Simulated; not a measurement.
ZrN (rock salt)

```yaml
crystal:
  lattice:
    - [0.00000, 2.29309, 2.29309]
    - [2.29309, 0.00000, 2.29309]
    - [2.29309, 2.29309, 0.00000]
  atoms:
    - { symbol: N, position: [0.00000, 0.00000, 0.00000] }
    - { symbol: Zr, position: [0.50000, 0.50000, 0.50000] }
```

Equation-of-state scan: isotropic scaling of the cell above, V₀ being its volume. Symmetry pins the atoms to their sites.

Method: r2SCAN (plane waves to 500 eV, PAW, scalar-relativistic). k mesh 18×18×18 (Γ-centred), Fermi-Dirac smearing 0.05 eV. E stands for the smeared free energy. Stress and pressure are positive under compression. ZrN is run without spin polarisation. ZrN was relaxed with its symmetry unable to fall. The zero of ΔE is the relaxed starting cell.

| a (Å) | ΔE (meV/atom) | P (GPa) |
|---|---|---|
| 4.3272 | 342 | 66.1 |
| 4.3815 | … | 48.0 |
| 4.4345 | 108 | … |
| 4.4862 | 45 | … |
| 4.5367 | 11 | 9.1 |
| 4.5862 | 0 | 0.0 |
| 4.6346 | 10 | -7.7 |
| 4.6820 | 36 | -14.3 |
| 4.7285 | 77 | … |
| 4.7741 | 131 | -24.4 |
| 4.8188 | 195 | -28.3 |

Question: Complete the blanks.

Answer: 
- 4.3815, ΔE (meV/atom): 205
- 4.4345, P (GPa): 32.8
- 4.4862, P (GPa): 20.0
- 4.7285, P (GPa): -19.8

(Under strain, the slope of the energy per volume gives the stress and its curvature an elastic modulus.)
